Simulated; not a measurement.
**Profile along the Pt–Pt line in ScPt3 (Cu3Au type)**

ScPt3 (Cu3Au type)

```
ScPt3
1.0
    4.00578     0.00000     0.00000
    0.00000     4.00578     0.00000
    0.00000     0.00000     4.00578
Sc Pt
1 3
Direct
  0.00000   0.00000   0.00000
  0.50000   0.50000   0.00000
  0.00000   0.50000   0.50000
  0.50000   0.00000   0.50000
```

Fields along a shortest Pt–Pt line of a {100} plane (2.83 Å), from Pt to Pt, interpolated on the slice's grid (step about 0.2 Å). The numbers are results of PBE (plane waves to 420 eV, PAW, scalar-relativistic), not measurements. k mesh 12×12×12. Near the nuclei the fields are pseudised (PAW); where an atom keeps semicore shells as valence, they peak there. ScPt3 is run without spin polarisation. ScPt3 was relaxed with its symmetry unable to fall. Spin-orbit coupling is left out, though Pt is heavy.

```csv
distance from Pt (Å),valence electron density (e/Å³),electron localisation function
0.00,12.00,x
0.28,10.33,x
0.57,5.65,0.62
0.85,1.64,0.40
1.13,0.52,0.27
1.42,0.36,0.31
1.70,0.52,0.27
1.98,1.64,0.40
2.26,5.65,0.62
2.55,10.33,x
2.83,12.00,x
```

x: too close to a nucleus for the ELF to mean much.

Density on the Pt–Pt line (2.83 Å) at its midpoint: 0.36 e/Å³. ELF at that point: 0.31.
